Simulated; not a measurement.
The relaxed structure here is a generated cell of GaSb: the first start was made by placing the elements on the sites of a structure type, and the end was not matched to a known phase here, so it may be hypothetical. Known forms of GaSb include space group No. 216.

A relaxed structure of GaSb. Space group P4/mmm (No. 123), AFLOW prototype AB_tP2_123_a_d (L1_0, as in CuAu). Level of theory: PBE (plane waves to 420 eV, PAW, scalar-relativistic).

```cif
data_GaSb
_chemical_formula_sum 'Ga1 Sb1'
_space_group_name_H-M_alt 'P4/mmm'
_space_group_IT_number 123
_space_group_name_Hall '-P 4 2'
_cell_length_a 3.20218
_cell_length_b 3.20218
_cell_length_c 4.81132
_cell_angle_alpha 90.000
_cell_angle_beta 90.000
_cell_angle_gamma 90.000
loop_
_atom_site_label
_atom_site_type_symbol
_atom_site_symmetry_multiplicity
_atom_site_Wyckoff_symbol
_atom_site_fract_x
_atom_site_fract_y
_atom_site_fract_z
_atom_site_occupancy
Ga1 Ga 1 d 0.50000 0.50000 0.50000 1
Sb1 Sb 1 a 0.00000 0.00000 0.00000 1
```

```json
{
 "volume_per_atom": "24.67 Å³",
 "band_gap": "no gap (metallic)",
 "Density of states at the Fermi level": "about 0.44 states/eV/atom (0.05 eV Fermi–Dirac broadening, 15×15×10 k-mesh)",
 "shortest_distances": "Ga–Ga 3.20 Å; Sb–Sb 3.20 Å; Ga–Sb 3.30 Å",
 "k-mesh": "15×15×10"
}
```

No spin polarisation in the result.

The run could not lose the symmetry of its start, so the end can be a saddle point.
